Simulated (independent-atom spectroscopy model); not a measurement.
# BaMnGe: microprobe k-ratios

Material: BaMnGe, density 5.485 g/cm³ (from a cell in the Crystallography Open Database). Simulated microprobe data: single-scattering Monte Carlo (8000 tracks, Dirac elastic cross sections, Joy-Luo stopping), k-ratios against notional pure-element standards, absorption on the way out, no fluorescence or Coster-Kronig feeding. H to Be give no line.

Input settings:

```yaml
task: "epma"
elements: ["Ba", "Mn", "Ge"]
counts: [1, 1, 1]
density: 5.485   # g/cm^3
beam_energy: 10.0   # keV
take_off_angle: 40   # deg
```

Beam 10 keV at normal incidence, take-off angle 40°.

```csv
line,mass share (%),k-ratio,k / mass fraction,escaping fraction,mean depth (nm)
Ba Lα,51.9,0.471,0.91,0.97,120
Mn Kα,20.7,0.233,1.12,0.97,100
Ge Lα,27.4,0.182,0.66,0.53,170
```

Run: 0.59 s of CPU time on 1 thread of Intel(R) Xeon(R) Processor @ 2.60GHz (shared host), peak memory 0.87 GiB. The time includes the standards where they had not yet been cached.
